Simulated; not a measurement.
Ru$_{3}$W (Cu3Au type), relaxed with PBE (plane waves, PAW): a = b = c = 3.857 Å, α = β = γ = 90.00°.

ΔH_f (eV/atom): -0.03
B₀ by P(V) fit (GPa): 309

Task: The same phase is relaxed and computed with PBEsol in the same code. What are the cell and these values now?

Result: a = b = c = 3.817 Å, α = β = γ = 90.00°.

- ΔH_f (eV/atom): -0.03
- B₀ by P(V) fit (GPa): 339

Constructed cells (a structure type filled with these elements, in neither database checked): Ru3W, Cu3Au type. All cells were relaxed under the symmetry of their starts (and spin orders); stability against distortions was not tested throughout. Named crystals with no word on spin ran without spin polarisation. Scalar-relativistic: spin–orbit coupling is off unless named, which matters more the heavier the elements.

Potentials: the earlier of the program's two PAW sets. The files were generated under PBE; for other functionals the program regenerates the frozen cores, and for LDA and PBEsol the local potential too.

The program is a plane-wave DFT code.

Formation energies count from the lowest solids of the elements computed at the same level, not from gases.
